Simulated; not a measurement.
VN (rock salt) is sheared across one {100} plane: the third cell vector gains the shift, so faults repeat every 6.2 Å. The cut lies between planes 2.06 Å apart; the cell height is held.

```yaml
crystal:
  lattice:
    - [2.91102, 0.00000, 0.00000]
    - [0.00000, 2.91102, 0.00000]
    - [1.45551, 1.45551, 6.17521]
  atoms:
    - { symbol: N, position: [0.00000, 0.00000, 0.83333] }
    - { symbol: N, position: [0.33333, 0.33333, 0.16667] }
    - { symbol: N, position: [0.66667, 0.66667, 0.50000] }
    - { symbol: V, position: [0.50000, 0.50000, 0.83333] }
    - { symbol: V, position: [0.83333, 0.83333, 0.16667] }
    - { symbol: V, position: [0.16667, 0.16667, 0.50000] }
```

In-plane vectors a = (2.911, 0.000) Å, b = (0.000, 2.911) Å, area 8.47 Å². The shift is s times the vector a (length 2.911 Å), so s = 1 restores the start. The shift is rigid: no atom relaxes. γ = [E(shift) − E(0)] / area.

All values below come from PBE (plane waves to 420 eV, PAW, scalar-relativistic). k mesh 14×14×14 (Γ-centred), Fermi-Dirac smearing 0.05 eV. E is the zero-smearing estimate. Stress and pressure are positive under compression. With partly filled bands, the k mesh leaves noise in γ, roughly 0.02 J/m² as judged from a few cases. Faults lie only 6.2 Å apart, and holding the cell height and the atoms raises γ above its relaxed value. VN is run without spin polarisation. VN was relaxed with its symmetry unable to fall. γ is measured from zero shift.

Predict the γ (meV/Å²) and σ normal to the fault (GPa) at s = 0.417, 0.500, 0.750, 0.833, 0.917.


```json
[
 {"s": "0.417", "γ (meV/Å²)": "149", "σ normal to the fault (GPa)": "11.6"},
 {"s": "0.500", "γ (meV/Å²)": "164", "σ normal to the fault (GPa)": "14.5"},
 {"s": "0.750", "γ (meV/Å²)": "58", "σ normal to the fault (GPa)": "-1.2"},
 {"s": "0.833", "γ (meV/Å²)": "23", "σ normal to the fault (GPa)": "-2.2"},
 {"s": "0.917", "γ (meV/Å²)": "6", "σ normal to the fault (GPa)": "-0.7"}
]
```

(The slope of γ gives the shear force per area between the displaced halves; near zero shift its curvature is an elastic stiffness.)
